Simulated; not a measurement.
TlBr:
```cif
data_BrTl
_chemical_formula_sum 'Tl1 Br1'
_space_group_name_H-M_alt 'Pm-3m'
_space_group_IT_number 221
_space_group_name_Hall '-P 4 2 3'
_cell_length_a 3.97983
_cell_length_b 3.97983
_cell_length_c 3.97983
_cell_angle_alpha 90.000
_cell_angle_beta 90.000
_cell_angle_gamma 90.000
loop_
_atom_site_label
_atom_site_type_symbol
_atom_site_symmetry_multiplicity
_atom_site_Wyckoff_symbol
_atom_site_fract_x
_atom_site_fract_y
_atom_site_fract_z
_atom_site_occupancy
Tl1 Tl 1 a 0.00000 0.00000 0.00000 1
Br1 Br 1 b 0.50000 0.50000 0.50000 1
```

Relaxed with PBE+D3(BJ).

Problem. Decompose the optical modes at the zone centre into irreducible representations, and say which are infrared and Raman allowed.

Solution. Point group m-3m: Γ_opt = T1u. Infrared: T1u. Raman: none.

Problem. Assign frequencies (DFPT, the unnamed program at the PBE+D3(BJ) level (PAW); without the LO–TO term).

Solution. T1u 38 cm⁻¹.

The cell was relaxed with PBE+D3(BJ) under the symmetry of its start; phonons on a q-mesh show no instability. Spin–orbit coupling is left out wherever it is not named.

Potentials: the later of the program's two PAW sets.
